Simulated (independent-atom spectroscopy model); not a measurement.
**Microprobe k-ratios of Zn₁₁Co₂**

Material: Zn₁₁Co₂, density 8.083 g/cm³ (from a DFT-relaxed cell). k-ratios are calculated against notional pure-element standards by Monte Carlo with 8000 tracks; absorption is included, secondary fluorescence is not, and H to Be give no line.

Input settings:

```yaml
task: "epma"
elements: ["Zn", "Co"]
counts: [11, 2]
density: 8.083   # g/cm^3
beam_energy: 20.0   # keV
take_off_angle: 52.5   # deg
```

Beam 20 keV at normal incidence, take-off angle 52.5°.

```
 line  mass share (%)  k-ratio  k / mass fraction  escaping fraction  mean depth (nm)
Zn Kα            85.9    0.849               0.99               0.98              250
Co Kα            14.1    0.141               1.00               0.98              280
```

Run: 0.60 s of CPU time on 1 thread of Intel(R) Xeon(R) Processor @ 2.60GHz (shared host), peak memory 0.87 GiB. The time includes the standards where they had not yet been cached.
